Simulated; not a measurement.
## Data sheet: CaTiO₃ (DFT)

CaTiO$_{3}$:
```xyz
10
Lattice="2.6997 1.5587 4.4427 -2.6997 1.5587 4.4427 0.0000 -3.1174 4.4427" Properties=species:S:1:pos:R:3 pbc="T T T"
Ca     0.0000     0.0000     3.6805
Ca     0.0000     0.0000    10.3445
Ti     0.0000     0.0000     0.2158
Ti     0.0000     0.0000     6.8799
O      1.5270     0.4336     5.5888
O     -1.1390     1.1056     5.5888
O     -0.3880    -1.5393     5.5888
O      0.3880     1.5781     7.8101
O     -1.5607    -0.4531     7.8101
O      1.1727    -1.1251     7.8101
```

Space group R3c (No. 161); conventional cell a = b = 5.3995 Å, c = 13.3282 Å, α = β = 90.00°, γ = 120.00°.

Method: PBEsol (plane waves, PAW). Structure relaxed to zero pressure with the same functional. Other levels are named where they apply.

Cell and energy:

```
Item                                                           Value
-----------------------------------------------------  -------------
Volume per atom                                             11.22 Å³
Density                                                   4.02 g/cm³
Formation energy from the elements (no fitted shifts)  -3.20 eV/atom
```

Electronic structure:

```
Property                                                                        Value
------------------------------------------------  -----------------------------------
Band gap                                                           2.85 eV (indirect)
Valence-band maximum                                                             at F
Conduction-band minimum                                                          at Γ
Smallest direct gap on the standard path                                      2.95 eV
Electron effective mass, band 1 of 2 at the edge       6.3 along x, 0.95 along z (mₑ)
Electron effective mass, band 2 of 2 at the edge      0.95 along x, 0.95 along z (mₑ)
Hole effective mass                               2.1, 4.0, 5.6 mₑ (principal values)
```

Magnetism:

```
Quantity                                          Result
--------------  ----------------------------------------
Magnetic order  non-magnetic (starting moments vanished)
```

Mechanics:

```
Property                                                                                                                            Result
-----------------------------------------------------------  -----------------------------------------------------------------------------
Bulk modulus (Birch–Murnaghan fit)                                                                                                 142 GPa
Pressure derivative B′                                                                                                                 6.9
Elastic constants (relaxed ions, GPa)                                  C11 = 317, C12 = 134, C13 = 80.7, C14 = 19.3, C33 = 192, C44 = 64.2
Mechanical stability                                                                                stable (all eigenvalues of C positive)
Hill bulk and shear moduli                                                                                                151 and 75.7 GPa
Young's modulus                                                                                                                    194 GPa
Poisson's ratio                                                                                                                       0.28
Debye temperature from the elastic constants                                                                                         643 K
Piezoelectric stress constants (proper, relaxed ions, C/m²)  e15 = e24 = 3.63, e16 = e21 = -1.62, e22 = 1.62, e31 = e32 = 1.59, e33 = 5.35
```

Dielectric response:

```
Quantity                                                                         Result
--------------------------------------------------------  -----------------------------
Electronic dielectric constant ε∞ (DFPT)                      5.92 (xx = yy), 5.48 (zz)
Static dielectric constant ε0 (ions relaxed, cell fixed)      58.4 (xx = yy), 41.9 (zz)
Born charges (a third of the trace)                       Ca +2.49, Ti +6.28, O -2.92 e
```

Phonons:

```
Quantity                                                             Value
--------------------------------------------------  ----------------------
Highest zone-centre frequency (without LO–TO term)               815 cm^-1
Zone-centre stability                               no imaginary mode at Γ
```

The start of the workflow was typed in or built on a structure type; neither database checked (COD, Materials Project) lists it. COD files the formula under space group No. 11, 62, 65, 140, 221. Its standing as an ambient phase is unchecked. The cell was relaxed with PBEsol under the symmetry of its start. The workflow began spin-polarised and lost its moments. Signs of piezoelectric constants follow the polarity of the cell as given. The references are the lowest solids computed at this level, not always the standard phases (solids in place of the gases).

Potentials: the earlier of the program's two PAW sets. The files were generated under PBE; for other functionals the program regenerates the frozen cores, and for LDA and PBEsol the local potential too.
